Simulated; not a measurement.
CsCrH₈N₂O₈: Quadrupolar parameters

The cell is a refined structure from the COD, its atoms then relaxed with PBE in this cell.

Space group I-42m (No. 121); a = 7.0386, c = 8.1748 Å.

| site | Wyckoff | site symmetry | x | y | z |
| --- | --- | --- | --- | --- | --- |
| Cs | 2a | -42m | 0.0000 | 0.0000 | 0.0000 |
| Cr | 2b | -42m | 0.0000 | 0.0000 | 0.5000 |
| H | 16j | 1 | 0.9763 | 0.6214 | 0.3193 |
| N | 4d | -4.. | 0.0000 | 0.5000 | 0.2500 |
| O13 | 8i | ..m | 0.3648 | 0.3648 | 0.8363 |
| O17 | 8i | ..m | 0.3057 | 0.3057 | 0.9977 |

One atom of each set is listed; the run and its k-mesh use a cell of 20 atoms with edges of 6.44, 6.44, 6.44 Å.

Method: Kohn–Sham DFT, r2SCAN, plane waves and PAW, scalar-relativistic, collinear spin, 500 eV cutoff, Γ-centred 6×6×6 k-points, Fermi–Dirac smearing 0.05 eV. Start moments as typed (μB): 3 on each Cr, none on the rest.

C_Q = eQV_zz/h, which is 24.18 MHz for Q = 1 b and V_zz = 10²¹ V/m²; η = (V_xx − V_yy)/V_zz.

¹³³Cs: I = 7/2, Q = -3.430 mb; Cr-53: I = 3/2, Q = -150.0 mb; ²H: I = 1, Q = 2.858 mb; ¹⁴N: I = 1, Q = 20.44 mb; ¹⁷O: I = 5/2, Q = -25.58 mb. Nuclear quadrupole moments: year-2017 set (Pyykkö).

```tsv
site	atoms	first shell	V_zz (10²¹ V/m²)	η	C_Q (MHz)
Cs	1	8 O at 3.04–3.06 Å	4.26	0.00	-0.353
Cr	1	8 O at 1.90–1.93 Å	2.16	0.00	-7.85
H	8	1 N at 1.04 Å; also 2 O at 1.89–2.29 Å	2.70	0.04	0.187
N	2	4 H at 1.04 Å	-0.14	0.00	-0.068
O13	4	1 O at 1.44 Å, 1 Cr at 1.90 Å; also 2 H at 1.89 Å, 1 Cs at 3.06 Å	24.9	0.79	-15.4
O17	4	1 O at 1.44 Å, 1 Cr at 1.93 Å, angle 67°; also 1 Cs at 3.04 Å	28.0	0.68	-17.3
```

An axis of threefold or higher order runs through Cs, Cr and N, so V_zz lies along it and η is zero. The structure holds O–O bonds (1.44 Å). At H V_zz points along its bond to N (within 3°). At O17 V_zz points along the shorter of its two bonds, to O (within 5°).

The largest force is 0.4 eV/Å, so the atoms aren't at the calculated equilibrium and relaxing them would move these values. The program didn't check the stability of this electronic state in full, so a lower one may lie near. Without spin–orbit coupling (the program notes it for Cs) the gradients can shift by some per cent, and by up to a factor of two, as the program warns. The lattice is static: at room temperature ammonium may turn and average the couplings of its hydrogen. The entry's hydrogen positions were far off; the other atoms hardly move on relaxation. All moments are parallel here, as the start or the cell imposes; many such compounds order antiparallel, where fields and spin densities carried over to other atoms largely cancel. The magnetic order is the one that the run reached from its start moments, not necessarily the measured one.

Timing: the run behind this (20 atoms in its input) took 5.2 min of wall time on 2 threads of Arm Neoverse N1, with a peak memory of 1.4 GiB. Command: `dft run input.yaml --threads 2 --pin off --max-ram 5120MiB --backend cpu --events-out ev --progress --plain --runs-dir out`. The host was shared, so the time is rough. The program was a development build.
